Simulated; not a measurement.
Input:

Hf2O3 in space group P-4m2 (No. 115; Hf on 2g, O on 1a, O on 1b, O on 1d), a = 3.5312 Å, b = 3.5312 Å, c = 4.9969 Å, α = 90.00°, β = 90.00°, γ = 90.00°.

This is the PBEsol-relaxed structure.

**Question.** All from PBEsol in a plane-wave PAW code, unless another level is named. Estimate the electronic character.

**Answer.** metallic (no gap).

**Question.** And the density of states at the Fermi level?

**Answer.** 0.07 states/eV per atom (mean over ±0.08 eV).

**Question.** And the formation energy from the elements (no fitted shifts)?

**Answer.** -2.91 eV/atom.

**Question.** And the gap with spin–orbit coupling?

**Answer.** none (metallic).

The start of the workflow was typed in or built on a structure type; neither database checked (COD, Materials Project) lists it. Its standing as an ambient phase is unchecked. The cell was relaxed with PBEsol under the symmetry of its start; its stability against distortions is not shown here. No spin polarisation was allowed. The references are the lowest solids computed at this level, not always the standard phases (solids in place of the gases). Scalar-relativistic: spin–orbit coupling is off unless named, which matters more the heavier the elements.

Potentials: the earlier of the program's two PAW sets. The files were generated under PBE; for other functionals the program regenerates the frozen cores, and for LDA and PBEsol the local potential too.
